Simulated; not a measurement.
## LiTiS₂O₈: relaxation

Input:

```yaml
crystal:
  lattice:
    - [4.00060043, 2.63677098, 0.0]
    - [4.00060043, -2.63677098, 0.0]
    - [0.29698082, 0.0, -6.96932732]
  atoms:
    - { symbol: Li, position: [0.0, 0.0, 0.5] }
    - { symbol: Ti, position: [0.0, 0.0, 0.0], spin: 1.0 }
    - { symbol: S, position: [0.3652, 0.3652, 0.77589] }
    - { symbol: S, position: [0.6348, 0.6348, 0.22411] }
    - { symbol: O, position: [0.2362, 0.2362, 0.9565] }
    - { symbol: O, position: [0.7638, 0.7638, 0.0435] }
    - { symbol: O, position: [0.2862, 0.2862, 0.5754] }
    - { symbol: O, position: [0.7138, 0.7138, 0.4246] }
    - { symbol: O, position: [0.7285, 0.2359, 0.7952] }
    - { symbol: O, position: [0.7641, 0.2715, 0.2048] }
    - { symbol: O, position: [0.2715, 0.7641, 0.2048] }
    - { symbol: O, position: [0.2359, 0.7285, 0.7952] }
kpoints:
  mp_grid: { grid: [4, 4, 3], shift: [0, 0, 0] }
magnetization:
  spin_polarized: true
scf:
  occupations: { method: fermi_dirac, width: 0.1231 }
  lower_state_search: "off"
hamiltonian:
  pseudopotentials: { kind: paw }
  xc: pbe
  hubbard:
    projectors: all-electron-ortho-atomic
    sites: [{ species: Ti, l: d, u_eff: 3.64 }]
basis:
  ecutwfc: 420
  fft_grid_basis: typed
relax:
  max_steps: 80
  cell: { p_target: 0.0 }
  f_tol: 0.03
output:
  forces: true
  stress: true
  eigenvalues: true
  bader: false
  populations: true
  elf: true
  write_potential: true
  volumetric_format: npy
  dos:
    e_range: [-12, 8]
    de: 0.05
    projected: { site_lists: { Li: [Li], O: [O], S: [S], Ti: [Ti] } }
  write_density: true
checkpoint:
  read: saved_state
```

Launch command:

```bash
dft run input.yaml --threads 2 --pin off --max-ram 4096MiB --backend cpu --events-out ev --progress --plain --runs-dir out
```

Origin of the cell: a known structure type with other elements, at an estimated volume, so it need not be a known compound.

The saved state is a converged single point of the same cell, with its larger moments on Ti2 up.

Steps («new basis» is an SCF on plane waves selected anew at the same cell):

```
step  ΔF (meV/atom)  max force component (eV/Å)  P (GPa)  volume (Å³)  SCF iterations   step was
   1            0.0                       4.232    -6.94       147.03              13   accepted
   2         -134.7                       2.893    -8.25       149.08              16   accepted
   3         -190.0                       1.956     8.03       143.86              17   accepted
   4         -209.4                       0.449    -0.75       145.90              13   accepted
   5         -211.6                       0.330    -0.15       146.29              12   accepted
   6         -212.7                       0.256     0.26       147.37              13   accepted
   7         -212.7                       0.141    -0.05       148.00              12   accepted
   8         -212.9                       0.019     0.02       147.72              11   accepted
   9         -212.9                       0.010     0.01       147.83               9   accepted
  10         -215.3                       0.010     0.26       147.83              12  new basis
  11         -215.3                       0.112     0.03       149.51              12   accepted
  12         -215.0                       0.030     0.06       150.79              12   accepted
  13         -214.8                       0.011    -0.04       151.11              10   accepted
  14         -214.9                       0.005    -0.01       151.00               6   accepted
  15         -216.3                       0.003     0.05       151.00              10  new basis
  16         -216.1                       0.011     0.03       151.79              12   accepted
  17         -215.9                       0.013     0.00       152.19              12   accepted
  18         -216.3                       0.012     0.02       152.19               6  new basis
  19         -216.2                       0.016     0.00       152.58               8   accepted
  20         -216.3                       0.016     0.01       152.58               6  new basis
```

The starting structure.

Space group C2/m (No. 12); the run's cell has a = 4.791 Å, b = 4.791 Å, c = 6.976 Å, α = 87.96°, β = 87.96°, γ = 66.78°. Shortest distances: O–S 1.56 Å, O–Ti 1.90 Å, Li–O 2.37 Å, O–O 2.58 Å, S–Ti 3.25 Å, Li–S 3.41 Å.

The relaxed structure.

Space group C2/m (No. 12); the run's cell has a = 4.888 Å, b = 4.888 Å, c = 7.024 Å, α = 94.71°, β = 94.71°, γ = 66.00°. Shortest distances: O–S 1.45 Å, Li–O 1.92 Å, O–Ti 2.03 Å, O–O 2.43 Å, Li–S 3.18 Å, S–Ti 3.30 Å.

```xyz
12
Lattice="4.0896 2.6622 0.2871 4.0896 -2.6622 0.2871 -0.1966 0.0000 -7.0212" Properties=species:S:1:pos:R:3 pbc="T T T"
Li   -0.0983    0.0000   -3.5106
Ti    0.0000    0.0000    0.0000
S     2.5748    0.0000   -5.2358
S     5.4078    0.0000   -1.2113
O     1.7670    0.0000   -6.5012
O     6.2156    0.0000    0.0541
O     1.7462    0.0000   -4.0414
O     6.2364    0.0000   -2.4056
O     3.4623    1.2212   -5.2583
O     4.5202    1.2212   -1.1887
O     4.5202   -1.2212   -1.1887
O     3.4623   -1.2212   -5.2583
```

```yaml
Free_energy_lowered_by: 216.3 meV/atom
Volume_change: 3.77 %
Final_pressure: 0.01 GPa
Relaxation_steps_listed: 20
Site_moments_at_the_end_small_spheres_which_read_low: Ti2 +0.7 μB
Total_moment: 1.00 μB
```

Caveats: the magnetic state was chosen at the start cell and may not be the lowest after relaxing; the relaxation held the start's symmetry, so the end may be a saddle point.

It ran for 3 min on 2 threads of Intel(R) Xeon(R) Platinum 8488C (Sapphire Rapids), with other jobs on the host, peak memory 0.71 GiB, from a saved density.
